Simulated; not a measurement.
Input file for the program:

Input:
```yaml
crystal:
  lattice:
    - [4.1051933106, 0.0, 0.0]
    - [0.0, 4.1051933106, 0.0]
    - [0.0, 0.0, 4.1051933106]
  atoms:
    - { symbol: Sc, position: [0.0, 0.0, 0.0] }
    - { symbol: Al, position: [0.5, 0.0, 0.5] }
    - { symbol: Al, position: [0.0, 0.5, 0.5] }
    - { symbol: Al, position: [0.5, 0.5, 0.0] }
kpoints:
  mp_grid: { grid: [10, 10, 10] }
  band_path:
    path:
      - [[0.0, 0.0, 0.0], [0.0, 0.5, 0.0], [0.5, 0.5, 0.0], [0.0, 0.0, 0.0], [0.5, 0.5, 0.5], [0.0, 0.5, 0.0]]  # Γ-X-M-Γ-R-X
      - [[0.5, 0.5, 0.5], [0.5, 0.5, 0.0]]  # R-M
    npoints: 18
basis: { xc_grid: 2 }
hamiltonian:
  xc: pbe
  pseudopotentials: { kind: paw }
scf:
  n_extra_bands: 8
  convergence: { dr2_threshold: 0.0000000001 }
  occupations: { method: gaussian, width: 0.1 }
checkpoint: { write: metal.run }
output:
  forces: true
  stress: true
  eigenvalues: true
  cutoff_correction: 700 eV
  dos:
    e_range: [-15.0, 12.0]
    de: 0.05
    nscf_kmesh: { grid: [15, 15, 15] }
    projected: { site_lists: { cell: [Al, Sc] } }
```

Output (shortened):

```
Pseudopotential: Sc, paw, valence charge 11
Pseudopotential: Al, paw, valence charge 3
Functional definition: PBE
Crystal: 4 atoms, lattice volume = 69.183 Å³
Basis set: ecut = 420 eV, 1357 PW (Γ), exchange–correlation on 60×60×60 points (8 copies of the dense FFT grid, shifted against one another)
Bands: 18, of which v1, the nominal top of the filled ones, is band 10 counted from 1 (9 counted from 0)
Symmetry: 48 space group operations
Space group: Pm-3m (ITA 221), of the structure as read, at distance tolerance 4.1e-5 Å
k-points: 56 of 1000
SCF iter   1: F=—  HF=-3750.139310 eV  |F-HF|=—  |Δ(HF+E_count)|=         —  Δρ=2.77e-3  dr2=1.55e-2  ethr=1.77e-3  ⟨swp⟩=5.7  Hψ=5644  notcnv=0  defer=4
preconditioner: auto → Kerker (q_TF=auto, 2.219 Å⁻¹)
SCF iter   2: F=—  HF=-3750.136512 eV  |F-HF|=—  |Δ(HF+E_count)|=   2.80e-3  Δρ=1.44e-3  dr2=3.09e-3  ethr=7.73e-5  ⟨swp⟩=1.0  Hψ=1456  notcnv=0  defer=7
SCF iter   3: F=—  HF=-3750.135799 eV  |F-HF|=—  |Δ(HF+E_count)|=   7.12e-4  Δρ=5.73e-4  dr2=5.68e-4  ethr=1.55e-5  ⟨swp⟩=2.0  Hψ=1213  notcnv=0  defer=7
SCF iter   4: F=—  HF=-3750.135650 eV  |F-HF|=—  |Δ(HF+E_count)|=   1.49e-4  Δρ=9.97e-5  dr2=7.20e-6  ethr=2.84e-6  ⟨swp⟩=2.4  Hψ=1209  notcnv=0  defer=7
SCF iter   5: F=—  HF=-3750.135707 eV  |F-HF|=—  |Δ(HF+E_count)|=   5.72e-5  Δρ=1.89e-5  dr2=1.57e-7  ethr=3.60e-8  ⟨swp⟩=2.2  Hψ=1206  notcnv=0  defer=7
SCF iter   6: F=—  HF=-3750.135705 eV  |F-HF|=—  |Δ(HF+E_count)|=   1.64e-6  Δρ=2.14e-6  dr2=1.67e-9  ethr=7.86e-10  ⟨swp⟩=2.4  Hψ=1465  notcnv=0  defer=7
SCF iter   7: F=—  HF=-3750.135705 eV  |F-HF|=—  |Δ(HF+E_count)|=  9.42e-10  Δρ=4.30e-7  dr2=1.83e-10  ethr=1.00e-12  ⟨swp⟩=7.7  Hψ=4426  notcnv=0
SCF iter   8: F=-3750.135705 eV  HF=-3750.135705 eV  |F-HF|=4.55e-13  |Δ(HF+E_count)|=  1.86e-11  Δρ=5.16e-8  dr2=2.08e-12  ethr=1.00e-12  ⟨swp⟩=3.2  Hψ=2381  notcnv=0
SCF 1 converged in 8 iterations: F = -3750.135705 eV  dr2 = 2.08e-12
NSCF: frozen V_eff on 110 k-points
NSCF: frozen V_eff on 120 k-points
SCF converged after 8 iterations
Free energy (F): -3750.135705 eV
Harris-Foulkes:  -3750.135705 eV  (|F-HF|=4.55e-13)
Internal energy: -3750.129414 eV  (E = F + TS)
E sigma→0 (E₀):  -3750.132560 eV
Entropy (-TS):   -0.006291 eV (-1.573 meV/atom)
Estimated correction to a cutoff of 700 eV: -0.002312 eV
Fermi energy:    9.124051 eV
--- Per-component energies (eV) ---
  E_band       = -127.840569
  E_kinetic    = 332.475654
  E_local      = -1011.332918  (includes V_loc(G=0)·N_el)
  E_nonlocal   = 114.674798
  E_hartree    = 391.242516
  E_xc         = -224.831073
  E_vxc        = -217.820245  (∫ρ·V_xc dr)
  E_paw        = -2358.434236  (= ΣΔE_a)
  E_vpaw       = -128.322862  (= ΣTr[D̂ρ^β])
  E_aug_tail   = 0.000003  (compensation charges beyond the density's cutoff)
  E_ewald      = -993.924158
  E_smearing   = -0.006291  (= −TS)
  E_closure    = 0.000000  (closes the sum)
  Σ components = -3750.135705   (vs F -3750.135705, Δ=0.00e0)
  [band-id]    e_kinetic+e_local+e_nonlocal+2·e_hartree+e_vxc+e_vpaw+e_augmentation_tail = -127.840538   (vs E_band -127.840569, Δ=3.05e-5)
--- Forces (eV/Å), atoms counted from 1 ---
  atom   1  Sc     0.00000000     0.00000000     0.00000000
  atom   2  Al     0.00000000     0.00000000     0.00000000
  atom   3  Al     0.00000000     0.00000000     0.00000000
  atom   4  Al     0.00000000     0.00000000     0.00000000
  max |Σ_I F_I| component: 0.0 eV/Å
--- Stress (GPa, compression-positive) ---
       -0.000488       0.000000       0.000000
        0.000000      -0.000488       0.000000
        0.000000       0.000000      -0.000488
  P = ⅓ Tr σ = -0.0005 GPa (-0.005 kbar)
--- Band table (eV; the first three rows and the last of 56) ---
  k-point 0: bands = ["-39.9064", "-18.6039", "-18.6039", "-18.6039", "-0.8463", "6.5047", "6.5047", "7.3021", "7.3021", "7.3021", "10.3669", "10.4069", "10.4069", "10.4069", "13.7890", "13.7890", "14.3332", "14.3332"]
  k-point 1: bands = ["-39.9063", "-18.6068", "-18.6036", "-18.6036", "-0.7552", "5.7285", "6.5772", "7.3149", "7.3149", "7.8349", "10.3510", "10.3510", "10.4354", "10.7464", "13.0092", "13.9047", "14.4050", "14.4050"]
  k-point 2: bands = ["-39.9060", "-18.6144", "-18.6031", "-18.6031", "-0.4848", "4.5802", "6.7886", "7.3471", "7.3471", "8.4689", "10.2325", "10.2325", "10.5125", "11.5319", "11.9693", "14.2709", "14.2709", "14.3417"]
  k-point 55: bands = ["-39.9031", "-18.6260", "-18.6260", "-18.6260", "4.3335", "4.3335", "4.3335", "4.6857", "6.1655", "6.1655", "6.1655", "10.0369", "11.6946", "11.6946", "13.0820", "13.0820", "13.0820", "19.8704"]
```

Cost: about 12 core-seconds (a rough figure) on shared cores.

The cell was relaxed with PBE under the symmetry of its start. No spin polarisation was allowed.

Potentials: the later of the program's two PAW sets.

The program is a plane-wave DFT code.
